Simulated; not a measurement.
TiC in space group I4_1md (No. 109; Ti on 4a, C on 4a), plane-wave PAW PBE, all energies at zero smearing, with the estimated change up to a 700 eV cutoff added, with one set of potentials and settings (totals compare only within such a set). Cell of 4 atoms (2 Ti, 2 C): -5501.695 eV.

```csv
element,reference phase,E (eV/atom)
Ti,"P6/mmm, 3 atoms in the cell",-2499.6739
C,"P6_3/mmc, 4 atoms in the cell",-250.9479
```

Formation energy per atom, worked out: (-5501.695 − 2×(-2499.6739) − 2×(-250.9479))/4 = -0.113 eV/atom (-11 kJ per mol of atoms), at 0 K, without zero-point energy or fitted corrections.

The cell is a constructed one: a structure type filled with these elements; neither database checked (COD, Materials Project) lists it. It is not the phase usual at ambient conditions (space group No. 225). The cell was relaxed with PBE under the symmetry of its start; its stability against distortions is not shown here. No spin polarisation was allowed. The references are the lowest solids computed at this level, not always the standard phases.

Potentials: the later of the program's two PAW sets.
